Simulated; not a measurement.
FeS:
```cif
data_Fe2S2
_chemical_formula_sum 'Fe2 S2'
_space_group_name_H-M_alt 'P 1'
_space_group_IT_number 1
_cell_length_a 3.59170
_cell_length_b 3.59170
_cell_length_c 5.93949
_cell_angle_alpha 90.000
_cell_angle_beta 90.000
_cell_angle_gamma 90.000
loop_
_space_group_symop_operation_xyz
  'x, y, z'
loop_
_atom_site_label
_atom_site_type_symbol
_atom_site_fract_x
_atom_site_fract_y
_atom_site_fract_z
_atom_site_occupancy
Fe1 Fe 0.50000 0.50000 0.00000 1
Fe2 Fe 0.00000 0.00000 0.00000 1
S1 S 0.50000 0.00000 0.20427 1
S2 S 0.00000 0.50000 0.79573 1
```

Relaxed with PBE in a plane-wave PAW code. Indices refer to the conventional cell of P4/nmm, a = 3.5917 Å, b = 3.5917 Å, c = 5.9395 Å, α = 90.00°, β = 90.00°, γ = 90.00°.

Q: Simulate the powder diffraction pattern (Co Kα, λ = 1.79026 Å; lines above 1 %) up to 2θ = 90°.

A: Simulated powder pattern, Co Kα, λ = 1.79026 Å (kinematic, ideal powder, no thermal factors, no anomalous dispersion; the 30 strongest lines at most, above 1 %, up to 2θ = 90°):

```csv
2θ (°),d (Å),I/Imax (%),hkl
17.34,5.939,100,(001)
33.87,3.073,17,(101)
35.09,2.970,3.4,(002)
41.27,2.540,3.1,(110)
45.08,2.335,18,(111)
46.05,2.289,2.0,(102)
53.76,1.980,1.3,(003)
55.26,1.930,28,(112)
59.79,1.796,12,(200)
62.16,1.734,1.1,(103)
62.76,1.719,12,(201)
69.96,1.561,13,(113)
70.52,1.551,3.3,(211)
71.25,1.537,1.8,(202)
74.15,1.485,2.0,(004)
81.43,1.372,1.0,(104)
84.59,1.330,1.2,(203)
88.58,1.282,2.0,(114)
89.64,1.270,4.0,(220)
```

The first step of the workflow began from a Materials Project structure, measured or hypothetical; the Crystallography Open Database files this formula in space group No. 129, but the cells were not matched. Whether it is the stable phase at ambient conditions was not checked. The PBE relaxation kept the symmetry of its start; whether a distortion lowers the energy is not shown. The run is not spin-polarised. A crystal of weakly bound layers computed without a dispersion correction: the cell and the soft elastic constants depend strongly on that.

Potentials: the later of the program's two PAW sets.
